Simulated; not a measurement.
GeO2:
```cif
data_Ge2O4
_chemical_formula_sum 'Ge2 O4'
_space_group_name_H-M_alt 'P42/mnm'
_space_group_IT_number 136
_space_group_name_Hall '-P 4n 2n'
_cell_length_a 4.41065
_cell_length_b 4.41065
_cell_length_c 2.87010
_cell_angle_alpha 90.000
_cell_angle_beta 90.000
_cell_angle_gamma 90.000
loop_
_atom_site_label
_atom_site_type_symbol
_atom_site_symmetry_multiplicity
_atom_site_Wyckoff_symbol
_atom_site_fract_x
_atom_site_fract_y
_atom_site_fract_z
_atom_site_occupancy
Ge1 Ge 2 a 0.00000 0.00000 0.00000 1
O1 O 4 f 0.30600 0.30600 0.00000 1
```

Relaxed at zero pressure with r²SCAN (plane waves, PAW).

### Question
The volume is lowered by 3 % and shape and atoms relax at that volume. What pressure results, and how do the axes share the change?

### Answer
8.1 GPa; a -1.2 %, b -1.2 %, c -0.5 %; the energy rises by 7 meV/atom.

### Question
The gap sampled on the k-mesh is 2.51 eV before. And after?

### Answer
2.91 eV.

### Question
Give the new structure.

### Answer

Space group P4₂/mnm (No. 136); a = b = 4.3556 Å, c = 2.8548 Å, α = β = γ = 90.00°

```
atom  site  symmetry       x       y       z
----  ----  --------  ------  ------  ------
Ge      2a      m.mm  0.0000  0.0000  0.0000
O       4f      m.2m  0.3050  0.3050  0.0000
```

The phase is kept; no other phase was compared at this pressure.

Space group P4_2/mnm (rutile). Symmetry was held in the r²SCAN relaxation; phonons on a q-mesh show no instability. Scalar-relativistic: spin–orbit coupling is off unless named, which matters more the heavier the elements.

Potentials: the later of the program's two PAW sets.
